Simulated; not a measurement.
Input for the program (plane-wave DFT, PAW):

```yaml
crystal:
  lattice:
    - [0.0, 3.9571932677, 3.9571932677]
    - [3.9571932677, 0.0, 3.9571932677]
    - [3.9571932677, 3.9571932677, 0.0]
  atoms:
    - { symbol: Cd, position: [0.0, 0.0, 0.0] }
    - { symbol: Sc, position: [0.25, 0.25, 0.25] }
    - { symbol: Sc, position: [0.75, 0.75, 0.75] }
    - { symbol: Sc, position: [0.5, 0.5, 0.5] }
basis:
  ecutwfc: 420
kpoints:
  mp_grid: { grid: [10, 10, 10] }
hamiltonian:
  xc: pbesol
scf:
  occupations: { method: gaussian, width: 0.1 }
output:
  forces: true
  stress: true
  eigenvalues: true
```

It can be run as
```bash
dft run input.yaml --threads 1 --pin off --backend cpu --events-out ev --progress --plain --runs-dir out  # memory cap (--max-ram) not shown
```

All numbers below come from DFT PBEsol, scalar-relativistic, plane waves, PAW.

Part of what the program printed, abridged (final results; tables in files aren't shown):

```
SCF 1 converged in 7 iterations: F = -14516.803071 eV  dr2 = 7.02e-9
SCF converged after 7 iterations
Free energy (F): -14516.803071 eV
Harris-Foulkes:  -14516.803071 eV  (|F-HF|=4.53e-9)
Internal energy: -14516.758000 eV  (E = F + TS)
E sigma→0 (E₀):  -14516.780536 eV
Entropy (-TS):   -0.045071 eV (-11.268 meV/atom)
Fermi energy:    7.440442 eV
--- Per-component energies (eV) ---
  E_band       = -1106.719487
  E_kinetic    = 1269.923965
  E_local      = -6687.365450  (includes V_loc(G=0)·N_el)
  E_nonlocal   = 286.841033
  E_hartree    = 2752.131713
  E_xc         = -477.868228
  E_vxc        = -596.468927  (∫ρ·V_xc dr)
  E_paw        = -6807.567391  (= ΣΔE_a)
  E_vpaw       = -883.915242  (= ΣTr[D̂ρ^β])
  E_aug_tail   = 0.000038  (compensation charges beyond the density's cutoff)
  E_ewald      = -4853.582715
  E_core_change = 0.729035  (= ΣΔE_core)
  E_smearing   = -0.045071  (= −TS)
--- Forces (eV/Å), atoms counted from 1 ---
  atom   1  Cd     0.00000000     0.00000000     0.00000000
  atom   2  Sc     0.00000000     0.00000000     0.00000000
  atom   3  Sc     0.00000000     0.00000000     0.00000000
  atom   4  Sc     0.00000000     0.00000000     0.00000000
--- Stress (GPa, compression-positive) ---
      -10.878429       0.000000       0.000000
        0.000000     -10.878429       0.000000
        0.000000       0.000000     -10.878429
  P = ⅓ Tr σ = -10.8784 GPa (-108.784 kbar)
--- Band table (eV; the first three rows and the last of 47) ---
  k-point 0: bands = ["-94.5683", "-55.6408", "-55.6408", "-55.6408", "-42.8202", "-42.8137", "-42.7311", "-21.4986", "-21.4986", "-21.4986", "-21.4950", "-21.4950", "-21.4950", "-21.3906", "-21.3906", "-21.3906", "-0.5173", "-0.5173", "-0.5173", "-0.4751", "-0.4751", "2.0250", "6.8664", "6.8664", "6.8664", "7.0928", "7.0928", "7.6365", "7.6365", "7.6365", "9.2634", "9.3321"]
  k-point 1: bands = ["-94.5683", "-55.6408", "-55.6408", "-55.6408", "-42.8200", "-42.8138", "-42.7313", "-21.5049", "-21.5021", "-21.5021", "-21.4920", "-21.4920", "-21.4876", "-21.3919", "-21.3901", "-21.3901", "-0.5178", "-0.5166", "-0.5166", "-0.4745", "-0.4745", "2.1031", "6.6579", "6.8380", "6.8380", "7.1609", "7.1609", "7.5793", "7.6279", "7.6279", "9.1548", "9.2486"]
  k-point 2: bands = ["-94.5683", "-55.6408", "-55.6408", "-55.6408", "-42.8192", "-42.8141", "-42.7318", "-21.5092", "-21.5067", "-21.5067", "-21.4886", "-21.4886", "-21.4807", "-21.3947", "-21.3889", "-21.3889", "-0.5192", "-0.5149", "-0.5149", "-0.4729", "-0.4729", "2.3339", "6.1376", "6.8013", "6.8013", "7.3027", "7.3027", "7.4477", "7.6140", "7.6140", "8.8395", "9.0621"]
  k-point 46: bands = ["-94.5683", "-55.6408", "-55.6408", "-55.6408", "-42.8160", "-42.8156", "-42.7336", "-21.5324", "-21.5146", "-21.4988", "-21.4973", "-21.4708", "-21.4701", "-21.3992", "-21.3897", "-21.3819", "-0.5247", "-0.5145", "-0.5028", "-0.4805", "-0.4635", "4.0098", "5.2130", "5.6507", "5.6746", "7.3791", "7.5137", "7.5665", "7.8090", "8.1021", "8.2402", "8.3769"]
```

Self-consistency was reached.

Cost: the PBEsol single point behind this (4 atoms in its input) took 8.6 s of wall time on one thread (processor not recorded). The program was a development build.
